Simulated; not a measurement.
## Property card for MoN

MoN:
```xyz
2
Lattice="0.0000 2.1675 2.1675 2.1675 0.0000 2.1675 2.1675 2.1675 0.0000" Properties=species:S:1:pos:R:3 pbc="T T T"
N      0.0000     0.0000     0.0000
Mo     2.1675     2.1675     2.1675
```

Space group Fm-3m (No. 225), rock salt; conventional cell a = b = c = 4.335 Å, α = β = γ = 90.00°.

Method: PBE in a plane-wave PAW code. Geometry: relaxed at this level of theory. Other levels are named where they apply.

### Cell and energy

```yaml
volume_per_atom: 10.18 Å³
density: 8.97 g/cm³
Formation energy from the elements (no fitted shifts): -0.002 eV/atom
```

### Electronic structure

```yaml
electronic_character: metallic (no gap)
Density of states at the Fermi level: 0.90 states/eV per atom (mean over ±0.08 eV)
Gap with spin–orbit coupling: none (metallic)
```

### Mechanics

```yaml
Bulk modulus (Birch–Murnaghan fit): 327 GPa
Pressure derivative B′: 4.5
Elastic constants (relaxed ions, GPa): C11 = 572, C12 = 206, C44 = -42.4
mechanical_stability: unstable (C has a negative eigenvalue)
```

### Phonons

```yaml
highest_zone_centre_frequency: 129 cm^-1
zone_centre_stability: no imaginary mode at Γ
```

### Charges

```yaml
bader_charges: N -1.55, Mo +1.55 e
```

A made-up cell: these elements were put on the sites of a structure type; the Crystallography Open Database copy checked does not list it. COD files the formula under space group No. 186, so this cell is another polymorph or a model. Its standing as an ambient phase is unchecked. The PBE relaxation kept the symmetry of its start. No spin polarisation was allowed. With an odd number of electrons in the cell and no spin polarisation, the count alone makes it a metal. As this level gives no gap, shear constants depend on the k-mesh and smearing (Fermi–Dirac, 0.1 eV here). As this level gives no gap, phonon frequencies hold no LO–TO term and depend on the k-mesh and smearing (Fermi–Dirac, 0.1 eV here). On the denser mesh and wider smearing of the elastic run this cell carries a stress of 0.5 GPa. The references are the lowest solids computed at this level, not always the standard phases (solids in place of the gases). Spin–orbit coupling is left out wherever it is not named.

Potentials: the later of the program's two PAW sets.
